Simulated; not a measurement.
Geometry optimisation: input, command and trajectory.

```yaml
crystal:
  lattice:
    - [5.0025996287, 0.0, 0.0]
    - [0.0, 5.0025996287, 0.0]
    - [0.0, 0.0, 5.0025996287]
  atoms:
    - { symbol: Ta, position: [0.5, 0.5, 0.5] }
    - { symbol: Ge, position: [0.0, 0.0, 0.0] }
    - { symbol: Se, position: [0.0, 0.5, 0.5] }
    - { symbol: Se, position: [0.5, 0.0, 0.5] }
    - { symbol: Se, position: [0.5, 0.5, 0.0] }
basis:
  ecutwfc: 500
kpoints:
  mp_grid: { grid: [8, 8, 8] }
hamiltonian:
  xc: r2scan
scf:
  occupations: { method: gaussian, width: 0.1 }
output:
  forces: true
  stress: true
  eigenvalues: true
relax:
  adjacent_minimum: "off"
  f_tol: 0.01
  max_steps: 60
  cell: { stress_tol: 0.1 }
```

```bash
dft run input.yaml --threads 1 --pin off --max-ram 2560MiB --backend cpu --events-out ev --progress --plain --runs-dir out
```

The calculation used DFT r2SCAN, scalar-relativistic, plane waves, PAW.

Of 4 frames 3 are shown, positions in Å and forces in eV/Å; the SCF threshold varies from step to step. Steps run on the plane waves of an earlier cell, with a Pulay correction in the pressure. The basis is chosen afresh for the last frame, the zero of the energies, and at times for earlier ones too; energy and pressure step there, also at an unchanged geometry.

```xyz
5
Lattice="5.0026 0.0000 0.0000 0.0000 5.0026 0.0000 0.0000 0.0000 5.0026" Properties=species:S:1:pos:R:3:forces:R:3 pbc="T T T" step=1 free_energy_over_end_meV_per_atom=0.24 pressure_GPa=0.51
Ta    2.5013    2.5013    2.5013    0.0000    0.0000    0.0000
Ge    0.0000    0.0000    0.0000    0.0000    0.0000    0.0000
Se    0.0000    2.5013    2.5013    0.0000    0.0000    0.0000
Se    2.5013    0.0000    2.5013    0.0000    0.0000    0.0000
Se    2.5013    2.5013    0.0000    0.0000    0.0000    0.0000
5
Lattice="5.0176 0.0000 0.0000 0.0000 5.0176 0.0000 0.0000 0.0000 5.0176" Properties=species:S:1:pos:R:3:forces:R:3 pbc="T T T" step=2 free_energy_over_end_meV_per_atom=0.08 pressure_GPa=-0.24
Ta    2.5088    2.5088    2.5088    0.0000    0.0000    0.0000
Ge    0.0000    0.0000    0.0000    0.0000    0.0000    0.0000
Se    0.0000    2.5088    2.5088    0.0000    0.0000    0.0000
Se    2.5088    0.0000    2.5088    0.0000    0.0000    0.0000
Se    2.5088    2.5088    0.0000    0.0000    0.0000    0.0000
5
Lattice="5.0128 0.0000 0.0000 0.0000 5.0128 0.0000 0.0000 0.0000 5.0128" Properties=species:S:1:pos:R:3:forces:R:3 pbc="T T T" step=4 free_energy_over_end_meV_per_atom=0.00 pressure_GPa=0.00
Ta    2.5064    2.5064    2.5064    0.0000    0.0000    0.0000
Ge    0.0000    0.0000    0.0000    0.0000    0.0000    0.0000
Se    0.0000    2.5064    2.5064    0.0000    0.0000    0.0000
Se    2.5064    0.0000    2.5064    0.0000    0.0000    0.0000
Se    2.5064    2.5064    0.0000    0.0000    0.0000    0.0000
```

Time: 94 s on 1 thread of Arm Neoverse V2 (shared host), peak memory 0.78 GiB.

Spin–orbit coupling is left out, which can shift energies with elements as heavy as these. Spin polarisation was left out, and a magnetic state may lie lower.